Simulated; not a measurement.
Na2O (anti-fluorite, space group No. 225), PBEsol in a plane-wave PAW code: ε∞ = 3.24, cell volume 42.11 Å³. Infrared-active transverse modes:

```
ω_TO (cm⁻¹)  oscillator strength S_xx (e²/amu)
-----------  ---------------------------------
279.4                                   0.2750
```

**Question.** Compute the static dielectric constant.

**Answer.** Each mode adds (4.921e7/V) S/ω²: 4.12. So ε0 = 7.35.

**Question.** What LO frequency does the Lyddane–Sachs–Teller relation give?

**Answer.** ω_LO = ω_TO √(ε0/ε∞) = 421 cm⁻¹.

Space group Fm-3m (anti-fluorite). The cell was relaxed with PBEsol under the symmetry of its start; of distortions, only those at the zone centre were tested.

Potentials: the later of the program's two PAW sets.
